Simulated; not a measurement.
Input file for the program:

Input:
```yaml
crystal:
  lattice:
    - [2.7104168162, 0.0, 0.0]
    - [0.0, 2.7104168162, 0.0]
    - [0.0, 0.0, 4.1269254937]
  atoms:
    - { symbol: Pt, position: [0.0, 0.0, 0.0] }
    - { symbol: Mo, position: [0.5, 0.5, 0.5] }
kpoints:
  mp_grid: { grid: [15, 15, 10] }
hamiltonian:
  xc: r2scan
  pseudopotentials: { paw: { folder: ./paw }, kind: paw }
scf:
  occupations: { method: gaussian, width: 0.1 }
relax:
  f_tol: 0.002
  max_steps: 60
  cell: { stress_tol: 0.015 }
output: { eigenvalues: true }
```

Output (shortened):

```
Pseudopotential: Pt, paw, valence charge 18
Pseudopotential: Mo, paw, valence charge 14
Functional definition: r2SCAN
Crystal: 2 atoms, lattice volume = 30.318 Å³
Basis set: ecut = 500 eV, 755 PW (Γ), exchange–correlation on 80×80×128 points (64 copies of the dense FFT grid, shifted against one another)
Bands: 20, of which v1, the nominal top of the filled ones, is band 16 counted from 1 (15 counted from 0)
Symmetry: 16 space group operations
Space group: P4/mmm (ITA 123), of the structure as read, at distance tolerance 3.1e-5 Å
k-points: 216 of 2250
SCF iter   1: F=—  HF=-17507.216212 eV  |F-HF|=—  |Δ(HF+E_count)|=         —  Δρ=1.08e-1  dr2=3.97e0  dr2_τ=1.86e-1  ethr=3.10e-3  ⟨swp⟩=4.2  Hψ=17110  notcnv=0
preconditioner: auto → none
SCF iter   2: F=—  HF=-17506.401521 eV  |F-HF|=—  |Δ(HF+E_count)|=   8.15e-1  Δρ=4.97e-2  dr2=7.34e-1  dr2_τ=1.48e-1  ethr=3.10e-3  ⟨swp⟩=2.2  Hψ=8765  notcnv=0  defer=25
SCF iter   3: F=—  HF=-17506.794444 eV  |F-HF|=—  |Δ(HF+E_count)|=   3.93e-1  Δρ=6.64e-2  dr2=3.03e0  dr2_τ=2.58e-1  ethr=2.29e-3  ⟨swp⟩=2.8  Hψ=8789  notcnv=0  defer=25  recentre
SCF iter   4: F=—  HF=-17506.415639 eV  |F-HF|=—  |Δ(HF+E_count)|=   3.79e-1  Δρ=1.30e-2  dr2=4.13e-2  dr2_τ=3.57e-3  ethr=2.29e-3  ⟨swp⟩=2.1  Hψ=7169  notcnv=0  defer=28
SCF iter   5: F=—  HF=-17506.426593 eV  |F-HF|=—  |Δ(HF+E_count)|=   1.10e-2  Δρ=2.69e-3  dr2=1.78e-3  dr2_τ=3.02e-4  ethr=1.29e-4  ⟨swp⟩=2.2  Hψ=8252  notcnv=0  defer=28
SCF iter   6: F=—  HF=-17506.426220 eV  |F-HF|=—  |Δ(HF+E_count)|=   3.73e-4  Δρ=6.97e-4  dr2=9.63e-5  dr2_τ=1.12e-5  ethr=5.56e-6  ⟨swp⟩=2.0  Hψ=6842  notcnv=0  defer=28
SCF iter   7: F=—  HF=-17506.426232 eV  |F-HF|=—  |Δ(HF+E_count)|=   1.15e-5  Δρ=1.20e-4  dr2=4.49e-6  dr2_τ=5.47e-7  ethr=3.01e-7  ⟨swp⟩=2.0  Hψ=6662  notcnv=0  defer=28
SCF iter   8: F=-17506.426232 eV  HF=-17506.426232 eV  |F-HF|=3.39e-8  |Δ(HF+E_count)|=   5.67e-8  Δρ=2.70e-5  dr2=6.40e-8  dr2_τ=2.53e-8  ethr=3.13e-10  ⟨swp⟩=4.1  Hψ=19446  notcnv=0
SCF 1 converged in 8 iterations: F = -17506.426232 eV  dr2 = 6.40e-8
relax step   1: F+E_penalty+E_count = -17506.42623181 eV  Δ(F+E_penalty+E_count) = +0.000e0 eV  max|allowed force component| = 0.0 eV/Å  Δτ_max = 0.0000 Å  P = -0.067 GPa  Ω = 30.318 Å³  (8 SCF iters, dr2 threshold 1.00e-7 eV, accepted)
Crystal: 2 atoms, lattice volume = 30.294 Å³
iter 1 solved again at ethr=6.81e-8 eV; its pass at ethr=3.10e-3 eV (dr2=2.18e-5 eV) is discarded
SCF iter   1: F=—  HF=-17506.426172 eV  |F-HF|=—  |Δ(HF+E_count)|=         —  Δρ=2.03e-4  dr2=2.41e-5  dr2_τ=6.13e-5  ethr=6.81e-8  ⟨swp⟩=2.0  Hψ=21362  notcnv=0
preconditioner: auto → none
SCF iter   2: F=—  HF=-17506.426261 eV  |F-HF|=—  |Δ(HF+E_count)|=   8.92e-5  Δρ=6.29e-4  dr2=2.53e-4  dr2_τ=2.24e-5  ethr=6.81e-8  ⟨swp⟩=2.0  Hψ=7261  notcnv=0  recentre
SCF iter   3: F=—  HF=-17506.426232 eV  |F-HF|=—  |Δ(HF+E_count)|=   2.83e-5  Δρ=7.25e-5  dr2=7.71e-7  dr2_τ=1.05e-7  ethr=6.81e-8  ⟨swp⟩=2.0  Hψ=6089  notcnv=0
SCF iter   4: F=—  HF=-17506.426233 eV  |F-HF|=—  |Δ(HF+E_count)|=   1.39e-7  Δρ=3.42e-5  dr2=1.17e-7  dr2_τ=2.80e-8  ethr=2.41e-9  ⟨swp⟩=2.4  Hψ=6887  notcnv=0
SCF iter   5: F=-17506.426233 eV  HF=-17506.426233 eV  |F-HF|=3.41e-8  |Δ(HF+E_count)|=   1.14e-7  Δρ=1.18e-5  dr2=4.68e-8  dr2_τ=4.19e-9  ethr=1.81e-10  ⟨swp⟩=4.1  Hψ=14835  notcnv=0
SCF 2 converged in 5 iterations: F = -17506.426233 eV  dr2 = 4.68e-8
relax step   2: F+E_penalty+E_count = -17506.42623269 eV  Δ(F+E_penalty+E_count) = -8.767e-7 eV  max|allowed force component| = 0.0 eV/Å  Δτ_max = 0.0000 Å  P = +0.164 GPa  Ω = 30.294 Å³  energy of the carried Pulay correction = +9.627e-6 eV  (5 SCF iters, …
Crystal: 2 atoms, lattice volume = 30.313 Å³
iter 1 solved again at ethr=4.08e-8 eV; its pass at ethr=3.10e-3 eV (dr2=1.30e-5 eV) is discarded
SCF iter   1: F=—  HF=-17506.426208 eV  |F-HF|=—  |Δ(HF+E_count)|=         —  Δρ=1.50e-4  dr2=1.44e-5  dr2_τ=2.48e-5  ethr=4.08e-8  ⟨swp⟩=2.1  Hψ=21164  notcnv=0
preconditioner: auto → none
SCF iter   2: F=—  HF=-17506.426255 eV  |F-HF|=—  |Δ(HF+E_count)|=   4.68e-5  Δρ=4.82e-4  dr2=1.50e-4  dr2_τ=1.33e-5  ethr=4.08e-8  ⟨swp⟩=2.0  Hψ=7255  notcnv=0  recentre
SCF iter   3: F=—  HF=-17506.426236 eV  |F-HF|=—  |Δ(HF+E_count)|=   1.91e-5  Δρ=4.45e-5  dr2=3.43e-7  dr2_τ=4.37e-8  ethr=4.08e-8  ⟨swp⟩=2.0  Hψ=6091  notcnv=0
SCF iter   4: F=—  HF=-17506.426239 eV  |F-HF|=—  |Δ(HF+E_count)|=   2.82e-6  Δρ=1.62e-5  dr2=3.07e-8  dr2_τ=1.18e-8  ethr=1.07e-9  ⟨swp⟩=2.6  Hψ=7285  notcnv=0
SCF iter   5: F=—  HF=-17506.426239 eV  |F-HF|=—  |Δ(HF+E_count)|=   3.21e-8  Δρ=1.08e-5  dr2=4.06e-8  dr2_τ=3.27e-9  ethr=9.60e-11  ⟨swp⟩=2.1  Hψ=6871  notcnv=0
SCF iter   6: F=—  HF=-17506.426239 eV  |F-HF|=—  |Δ(HF+E_count)|=   7.16e-9  Δρ=3.74e-6  dr2=5.01e-9  dr2_τ=3.13e-10  ethr=9.60e-11  ⟨swp⟩=2.5  Hψ=6045  notcnv=0
SCF iter   7: F=—  HF=-17506.426239 eV  |F-HF|=—  |Δ(HF+E_count)|=  8.33e-10  Δρ=1.11e-6  dr2=4.41e-10  dr2_τ=2.62e-11  ethr=1.57e-11  ⟨swp⟩=1.8  Hψ=5545  notcnv=0
SCF iter   8: F=—  HF=-17506.426239 eV  |F-HF|=—  |Δ(HF+E_count)|=  4.37e-11  Δρ=5.42e-7  dr2=1.10e-10  dr2_τ=7.49e-12  ethr=1.38e-12  ⟨swp⟩=1.0  Hψ=4320  notcnv=0
SCF iter  10: F=-17506.426239 eV  HF=-17506.426239 eV  |F-HF|=7.28e-12  |Δ(HF+E_count)|=  1.09e-11  Δρ=8.03e-9  dr2=2.31e-14  dr2_τ=1.82e-15  ethr=1.00e-12  ⟨swp⟩=4.0  Hψ=18007  notcnv=0
SCF 3 converged in 10 iterations: F = -17506.426239 eV  dr2 = 2.31e-14
relax step   3: F+E_penalty+E_count = -17506.42623885 eV  Δ(F+E_penalty+E_count) = -7.033e-6 eV  max|allowed force component| = 0.0 eV/Å  Δτ_max = 0.0000 Å  P = -0.020 GPa  Ω = 30.313 Å³  energy of the carried Pulay correction = +2.223e-6 eV  (10 SCF iters, accepted)
Crystal: 2 atoms, lattice volume = 30.310 Å³
iter 1 solved again at ethr=1.37e-9 eV; its pass at ethr=3.10e-3 eV (dr2=4.40e-7 eV) is discarded
SCF iter   1: F=—  HF=-17506.426239 eV  |F-HF|=—  |Δ(HF+E_count)|=         —  Δρ=2.90e-5  dr2=4.41e-7  dr2_τ=6.93e-7  ethr=1.37e-9  ⟨swp⟩=2.5  Hψ=21241  notcnv=0
preconditioner: auto → none
SCF iter   2: F=—  HF=-17506.426241 eV  |F-HF|=—  |Δ(HF+E_count)|=   1.19e-6  Δρ=7.76e-5  dr2=4.08e-6  dr2_τ=3.62e-7  ethr=1.37e-9  ⟨swp⟩=2.0  Hψ=7224  notcnv=0  recentre
SCF iter   3: F=—  HF=-17506.426240 eV  |F-HF|=—  |Δ(HF+E_count)|=   4.61e-7  Δρ=8.48e-6  dr2=7.48e-9  dr2_τ=1.14e-9  ethr=1.37e-9  ⟨swp⟩=2.0  Hψ=6085  notcnv=0
SCF iter   4: F=-17506.426240 eV  HF=-17506.426240 eV  |F-HF|=1.06e-9  |Δ(HF+E_count)|=   2.38e-9  Δρ=4.48e-6  dr2=1.90e-9  dr2_τ=3.30e-10  ethr=6.13e-12  ⟨swp⟩=4.0  Hψ=14658  notcnv=0
SCF 4 converged in 4 iterations: F = -17506.426240 eV  dr2 = 1.90e-9
relax step   4: F+E_penalty+E_count = -17506.42624006 eV  Δ(F+E_penalty+E_count) = -1.210e-6 eV  max|allowed force component| = 0.0 eV/Å  Δτ_max = 0.0000 Å  P = +0.008 GPa  Ω = 30.310 Å³  energy of the carried Pulay correction = +3.199e-6 eV  (4 SCF iters, …
Crystal: 2 atoms, lattice volume = 30.310 Å³
iter 1 solved again at ethr=1.98e-8 eV; its pass at ethr=3.10e-3 eV (dr2=6.33e-6 eV) is discarded
SCF iter   1: F=—  HF=-17506.426229 eV  |F-HF|=—  |Δ(HF+E_count)|=         —  Δρ=4.52e-6  dr2=1.90e-9  dr2_τ=7.56e-10  ethr=1.98e-8  ⟨swp⟩=3.6  Hψ=30241  notcnv=0
preconditioner: auto → none
SCF iter   2: F=—  HF=-17506.426236 eV  |F-HF|=—  |Δ(HF+E_count)|=   6.38e-6  Δρ=2.78e-6  dr2=2.34e-9  dr2_τ=2.98e-10  ethr=5.94e-12  ⟨swp⟩=2.8  Hψ=8330  notcnv=0
SCF iter   3: F=—  HF=-17506.426236 eV  |F-HF|=—  |Δ(HF+E_count)|=   1.20e-9  Δρ=4.42e-6  dr2=1.06e-8  dr2_τ=9.09e-10  ethr=5.94e-12  ⟨swp⟩=2.0  Hψ=6086  notcnv=0  recentre
SCF iter   4: F=—  HF=-17506.426236 eV  |F-HF|=—  |Δ(HF+E_count)|=  9.46e-10  Δρ=2.54e-7  dr2=9.04e-12  dr2_τ=5.09e-12  ethr=5.94e-12  ⟨swp⟩=2.0  Hψ=6065  notcnv=0
SCF iter   5: F=—  HF=-17506.426236 eV  |F-HF|=—  |Δ(HF+E_count)|=  7.28e-12  Δρ=1.49e-7  dr2=2.61e-12  dr2_τ=2.94e-13  ethr=1.00e-12  ⟨swp⟩=5.0  Hψ=17332  notcnv=0
SCF iter   6: F=-17506.426236 eV  HF=-17506.426236 eV  |F-HF|=0.00e0  |Δ(HF+E_count)|=  1.09e-11  Δρ=3.63e-8  dr2=1.53e-13  dr2_τ=4.02e-14  ethr=1.00e-12  ⟨swp⟩=4.9  Hψ=16256  notcnv=0
SCF 5 converged in 6 iterations: F = -17506.426236 eV  dr2 = 1.53e-13
relax step   5: F+E_penalty+E_count = -17506.42623574 eV  Δ(F+E_penalty+E_count) = +4.314e-6 eV  max|allowed force component| = 0.0 eV/Å  Δτ_max = 0.0000 Å  P = +0.007 GPa  Ω = 30.310 Å³  stress off target by 8.60e-3 GPa  SCF on the basis re-selected at this …
basis re-selected at this cell: Δ(F+E_penalty+E_count) = +4.314e-6 eV, ΔP =  0.000 GPa vs the last step
the relaxation is at rest under the 16 symmetry operations that the run kept from its start: a minimum is not shown …
SCF converged after 6 iterations
Stability not checked: this state was not tested for a lower state beside it, because too few of the mixer's solves of this state at the end of the SCF gave a …
Free energy (F): -17506.426236 eV
Harris-Foulkes:  -17506.426236 eV  (|F-HF|=0.00e0)
Internal energy: -17506.414379 eV  (E = F + TS)
E sigma→0 (E₀):  -17506.420307 eV
Entropy (-TS):   -0.011856 eV (-5.928 meV/atom)
Fermi energy:    22.803443 eV
--- Per-component energies (eV) ---
  E_band       = -215.090853
  E_kinetic    = 1017.416670
  E_local      = -2244.870588  (includes V_loc(G=0)·N_el)
  E_nonlocal   = 352.598309
  E_hartree    = 831.251097
  E_xc         = -391.871428
  E_vxc        = -546.711910  (∫ρ·V_xc dr)
  E_paw        = -12737.823765  (= ΣΔE_a)
  E_vpaw       = -492.358893  (= ΣTr[D̂ρ^β])
  E_aug_tail   = 0.000779  (compensation charges beyond the density's cutoff)
  E_vtau       = 36.332585  (kinetic-family band-sum trace: ∫τ·v_τ [+ j·A + Jᵃ·Aᵃ] dr)
  E_ewald      = -4332.662635
  E_core_change = -0.452818  (= ΣΔE_core)
  E_smearing   = -0.011856  (= −TS)
  E_closure    =  0.000000  (closes the sum)
  Σ components = -17506.426236   (vs F -17506.426236, Δ=0.00e0)
  [band-id]    e_kinetic+e_local+e_nonlocal+2·e_hartree+e_vxc+e_vpaw+e_augmentation_tail+e_vtau = -215.090855   (vs E_band -215.090853, Δ=-1.39e-6)
--- Forces (eV/Å), atoms counted from 1 ---
  atom   1  Pt     0.00000000     0.00000000     0.00000000
  atom   2  Mo     0.00000000     0.00000000     0.00000000
  max |Σ_I F_I| component: 0.0 eV/Å
--- Stress (GPa, compression-positive) ---
        0.008595       0.000000       0.000000
        0.000000       0.008595       0.000000
        0.000000       0.000000       0.005115
  P = ⅓ Tr σ = 0.0074 GPa (0.074 kbar)
--- Band table (eV; the first three rows and the last of 216) ---
  k-point 0: bands = ["-78.6708", "-40.6242", "-32.2123", "-32.0133", "-32.0133", "-13.9741", "-13.3476", "-13.3476", "12.8879", "15.5938", "15.7961", "19.3588", "19.3588", "19.5007", "21.2993", "21.7014", "24.2528", "25.5006", "25.5006", "26.0040"]
  k-point 1: bands = ["-78.6708", "-40.6245", "-32.2115", "-32.0132", "-32.0132", "-13.9784", "-13.3479", "-13.3479", "13.0077", "15.6643", "15.8323", "19.4129", "19.4129", "19.4297", "21.3066", "21.5320", "23.8421", "25.3269", "25.3269", "25.9887"]
  k-point 2: bands = ["-78.6708", "-40.6252", "-32.2094", "-32.0132", "-32.0132", "-13.9894", "-13.3486", "-13.3486", "13.3476", "15.8693", "15.9330", "19.2394", "19.5646", "19.5646", "21.0087", "21.3258", "22.9454", "24.8856", "24.8856", "25.9485"]
  k-point 215: bands = ["-78.6363", "-40.3623", "-32.3187", "-32.3185", "-32.1426", "-14.2825", "-14.2817", "-13.7557", "16.1681", "17.5544", "17.6008", "17.8624", "19.2936", "19.6479", "20.0228", "22.9608", "23.5811", "27.3993", "29.7396", "31.8897"]
--- Relaxed structure (4 steps of the walk, 3 accepted, 1 SCFs on fresh bases) ---
  F+E_penalty+E_count = -17506.42623574 eV   max|allowed force component| = 0.0 eV/Å   (the final SCF, on the basis selected at the relaxed cell)
  cell:  # Å, volume = 30.3102 Å³
    - [2.710579334610891, 0.0, 0.0]
    - [0.0, 2.710579334610891, 0.0]
    - [0.0, 0.0, 4.125380082814964]
  atoms:
    - { symbol: Pt, position: [0.0, 0.0, 0.0] }
    - { symbol: Mo, position: [0.5, 0.5, 0.5] }
```

Cost: roughly 50 core-seconds on shared cores.

The start of the workflow was typed in or built on a structure type; neither database checked (COD, Materials Project) lists it. Its standing as an ambient phase is unchecked. The cell was relaxed with r²SCAN under the symmetry of its start; its stability against distortions is not shown here. No spin polarisation was allowed. Spin–orbit coupling is left out wherever it is not named.

Potentials: the earlier of the program's two PAW sets. The files were generated under PBE; for other functionals the program regenerates the frozen cores, and for LDA and PBEsol the local potential too.

The program is a plane-wave DFT code.
